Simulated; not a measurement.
# Ti: computed property card

Ti:
```
CELL_PARAMETERS angstrom
      0.00000     3.05933     3.05933
      3.05933     0.00000     3.05933
      3.05933     3.05933     0.00000
ATOMIC_POSITIONS crystal
  Ti 0.00000 0.00000 0.00000
  Ti 0.25000 0.25000 0.25000
```
Starting moments (μB, in the order of the atoms Ti Ti): 2.7 2.7.

Space group Fd-3m (No. 227), diamond; conventional cell a = 6.1187 Å, b = 6.1187 Å, c = 6.1187 Å, α = 90.00°, β = 90.00°, γ = 90.00°.

Method: plane-wave PAW r²SCAN. The cell and atoms are relaxed at this level. Other levels are named where they apply.

**Cell and energy**

- Volume per atom = 28.63 Å³
- Density = 2.78 g/cm³

**Electronic structure**

Electronic character: metallic (no gap)
Density of states at the Fermi level: 1.1 states/eV per atom (mean over ±0.08 eV)

**Magnetism**

- Magnetic order = ferromagnetic
- Net moment = 2.76 μB per atom

**Mechanics**

* **Bulk modulus (Birch–Murnaghan fit)**: 33.0 GPa
* **Pressure derivative B′**: 1.5

The start of the workflow was typed in or built on a structure type; neither database checked (COD, Materials Project) lists it. It is not the phase usual at ambient conditions (space group No. 194). The r²SCAN relaxation kept the symmetry of its start; its stability against distortions is not shown here. The final state is ferromagnetic, chosen from 4 collinear starts compared on coarse meshes (ties went to the first, and starts can fall back to one state), not a proven ground state. Other orbital occupations within this spin state were not tried.

Potentials: the earlier of the program's two PAW sets. The files were generated under PBE; for other functionals the program regenerates the frozen cores, and for LDA and PBEsol the local potential too.
